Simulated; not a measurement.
**Fields on a plane of ZnSnO3 (space group R-3)**

```xyz
10
Lattice="2.6538 1.5322 4.6750 -2.6538 1.5322 4.6750 0.0000 -3.0644 4.6750" Properties=species:S:1:pos:R:3 pbc="T T T"
Zn     0.0000     0.0000     5.1190
Zn     0.0000     0.0000     8.9061
Sn     0.0000     0.0000     2.0918
Sn     0.0000     0.0000    11.9332
O     -1.0530    -1.5616     5.8606
O      1.0530     1.5616     8.1645
O      1.8789    -0.1312     5.8606
O     -1.8789     0.1312     8.1645
O     -0.8258     1.6928     5.8606
O      0.8258    -1.6928     8.1645
```

The slice is a (1 -1 0 2) plane (indices of the conventional cell) through the point (0.950, 0.554, 0.242) (fractional), spanned by u = [1 0 -1] and v = [010] in vectors of this cell: u (5.31 Å) and v (5.59 Å, at 90° to u). It covers one period; positions are fractions (u, v).

Atoms on it: O at (0.00, 0.00); O at (0.80, 0.50). Other atoms lie within 1 Å of the plane.

Calculation: PBEsol (plane waves to 420 eV, PAW, scalar-relativistic). k mesh 8×8×8. Near the nuclei the fields are pseudised (PAW); where an atom keeps semicore shells as valence, they peak there. This structure of ZnSnO3 comes from the Materials Project and wasn't matched to a measured cell, so whether it has been observed is unchecked. ZnSnO3 was relaxed with its symmetry unable to fall.

| v \ u | 0.00 | 0.16 | 0.32 | 0.47 | 0.63 | 0.79 | 0.95 |
|---|---|---|---|---|---|---|---|
| 0.90 | 0.82 | 0.41 | 0.06 | 0.25 | 0.10 | 0.22 | 0.83 |
| 0.80 | 0.26 | 0.21 | 0.12 | 0.20 | 0.04 | 0.04 | 0.28 |
| 0.70 | 0.23 | 0.04 | 0.19 | 0.06 | 0.06 | 0.39 | 0.15 |
| 0.60 | 0.21 | 0.06 | 0.20 | 0.03 | 0.47 | 0.82 | 0.41 |
| 0.50 | 0.36 | 0.25 | 0.15 | 0.04 | 0.61 | x | 0.76 |
| 0.40 | 0.33 | 0.11 | 0.34 | 0.08 | 0.30 | 0.86 | 0.65 |
| 0.30 | 0.03 | 0.03 | 0.22 | 0.08 | 0.10 | 0.22 | 0.07 |
| 0.20 | 0.35 | 0.07 | 0.04 | 0.11 | 0.03 | 0.14 | 0.23 |
| 0.10 | 0.82 | 0.59 | 0.02 | 0.14 | x | 0.14 | 0.82 |
| 0.00 | x | 0.70 | 0.03 | 0.10 | 0.15 | 0.18 | x |

Values: electron localisation function (ELF). Points within 0.4 Å of a nucleus are blanked (x), as the pseudised field means little there.

```
v \ u  0.00  0.16  0.32  0.47  0.63  0.79  0.95
-----  ----  ----  ----  ----  ----  ----  ----
0.90      x   3.2   6.5   7.6   5.4   7.3     x
0.80   <0.0  <0.0   1.6   8.2   8.3   8.3   3.9
0.70   <0.0     x  <0.0   7.2   8.3   7.9  <0.0
0.60   <0.0     x  <0.0   6.7   7.3     x  <0.0
0.50    0.1  <0.0   2.1   7.5   5.9     x     x
0.40    6.9   4.5   7.3   8.3   6.7     x   6.8
0.30    8.8   8.1   8.8   6.8   0.7   5.6   8.9
0.20    8.7   8.7   8.5   1.9     x  <0.0   8.2
0.10      x   7.5   7.8  <0.0     x     x     x
0.00      x     x   7.6   4.2     x   2.4     x
```

Values: electrostatic potential energy of an electron, from the cell's mean, in eV. Points within 0.9 Å of a nucleus are blanked (x), as the pseudised field means little there. Values under 0 eV are set to 0. The zero, the cell's mean, hangs on the PAW cores.
